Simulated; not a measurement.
A thin piezoelectric film on a fast substrate raises the frequency that a given finger pitch reaches and keeps the wave at the surface.

The reference row is diamond. Isotropic (polycrystal) averages. Wavelength 0.8 μm (twice a pitch of 0.4 μm); target 5 GHz. All rows have a gap at this level.

Computed with a plane-wave PAW program. v_l, v_t: PBE, elastic tensor, Hill average; density: PBE, relaxed cell.

Model phases, started by placing the elements on a structure type or from a typed cell, with no claim that they are known: 6H-BN. Runs started from generated or typed cells of the structure named: diamond. Of the phases: diamond is metastable against graphite at zero pressure. Over 15 meV/atom above the lowest phase of their formula at hand: 6H-BN (65 meV/atom above layered BN, r²SCAN without a dispersion term, so the order of the two phases is not settled by it). Spin–orbit coupling is left out unless named.

The figures follow from the printed values by these rules: ν = (v_l² − 2v_t²)/(2(v_l² − v_t²)); v_R ≈ v_t (0.87 + 1.12ν)/(1 + ν); f = v_R/wavelength; pitch = v_R/2f.

| crystal | v_l (km/s) | v_t (km/s) | density (g/cm³) | Poisson ratio | Rayleigh speed (km/s) | frequency (GHz) | pitch for the target (nm) |
|---|---|---|---|---|---|---|---|
| 6H-BN | 15.95 | 10.50 | 3.46 | 0.118 | 9.412 | 11.77 | 941 |
| SrO (rock salt) | 5.68 | 3.35 | 4.91 | ? | ? | ? | ? |
| Li2O (anti-fluorite) | 9.21 | 5.82 | 2.00 | 0.168 | 5.273 | 6.59 | 527 |
| diamond, reference | 17.91 | 12.16 | 3.50 | 0.072 | 10.783 | 13.48 | 1080 |
| BaHfO3 (cubic perovskite) | 5.94 | 3.49 | 8.12 | ? | ? | ? | ? |
| TiO2 (anatase) | 8.20 | 3.83 | 3.79 | 0.360 | 3.586 | 4.48 | 359 |
| CaO (rock salt) | 7.87 | 4.74 | 3.30 | 0.215 | 4.333 | 5.42 | 433 |

Problem. What belongs in the gaps?

Solution. 
- SrO: ν = (5.68² − 2 × 3.35²)/(2 × (5.68² − 3.35²)) = 0.233; v_R = 3.35 × (0.87 + 1.12 × 0.233)/(1 + 0.233) = 3.073 km/s; f = 3.073/0.8 = 3.84 GHz; pitch for the target: 500 × 3.073/5 = 307 nm.
- BaHfO3: ν = (5.94² − 2 × 3.49²)/(2 × (5.94² − 3.49²)) = 0.236; v_R = 3.49 × (0.87 + 1.12 × 0.236)/(1 + 0.236) = 3.203 km/s; f = 3.203/0.8 = 4.00 GHz; pitch for the target: 500 × 3.203/5 = 320 nm.

In order of Rayleigh speed, highest first: diamond (10.783 ± 0.51), 6H-BN (9.412 ± 0.46), Li2O (5.273 ± 0.27), CaO (4.333 ± 0.23), TiO2 (3.586 ± 0.20), BaHfO3 (3.203 ± 0.17) ≈ SrO (3.073 ± 0.16). The ± follows from allowances picked for this note (v_l 5 %, v_t 5 %, 3 % for the model), carried to first order and added in quadrature; ≈ joins neighbours closer than their two ± added in quadrature. On this figure 0 of 6 candidates do clearly better than the reference.

Single-crystal speeds depend on cut and direction, and the film changes the speed. Where several phases of a formula are at hand, those over 0.1 eV/atom above the lowest were not drawn (by r²SCAN where it compared them, else by the largest value; a layered or molecular lowest phase counts only with a dispersion term); other phases could lie lower still. The rows are a sample of crystals with v_t over 3 km/s, picked without regard to agreement with measurement. Limits of the draw: gap over 0.3 eV, v_l over 1.45 v_t, v_t over 3 km/s; for moduli and speeds, an anisotropy index under 2.5, no layered crystals; no unfamiliar magnets, and cubic perovskites only if shown or known to be stable. As a rule kept out of such tables: 4f compounds, open-shell compounds run without a Hubbard term, cells found unstable in the tests at hand, cells close to a higher symmetry, and runs set to a pressure or over 12 % in volume from the crystal's fullest run.
